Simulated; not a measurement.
Values for one crystal, relaxed and computed with r²SCAN (plane waves, PAW); other levels are named.

Volume per atom: 13.84 Å³
Electronic character: metallic (no gap)
Formation energy from the elements (no fitted shifts): -0.060 eV/atom
Density of states at the Fermi level: 0.47 states/eV per atom (mean over ±0.08 eV)

Task: Pick the material that matches.
A. MnGe, P2_13 (Mn on 4a, Ge on 4a)
B. LaCu2Ge2, I4/mmm (La on 2a, Cu on 4d, Ge on 4e)
C. SrAlGe, P-6m2 (Sr on 1a, Al on 1f, Ge on 1d)
D. MgAl2Ge2, P-3m1 (Mg on 1a, Al on 2d, Ge on 2d)

Result: A, MnGe, P2_13 (Mn on 4a, Ge on 4a)

The workflow started from a Materials Project entry (that database holds measured and hypothetical structures alike); the Crystallography Open Database copy checked does not list it. Whether it is the stable phase at ambient conditions was not checked. The cell was relaxed with r²SCAN under the symmetry of its start; whether a distortion lowers the energy is not shown. Magnetic state: ferromagnetic, chosen from 5 collinear starts compared on coarse meshes (ties went to the first, and starts can fall back to one state), not a proven ground state. Other orbital occupations within this spin state were not tried. The references are the lowest solids computed at this level, not always the standard phases. The manganese reference at this level is an antiferromagnetic Cmcm phase, not α-Mn (plain r²SCAN puts it about 0.13 eV/atom below the α-Mn state found). Spin–orbit coupling is left out wherever it is not named.

Potentials: the later of the program's two PAW sets.
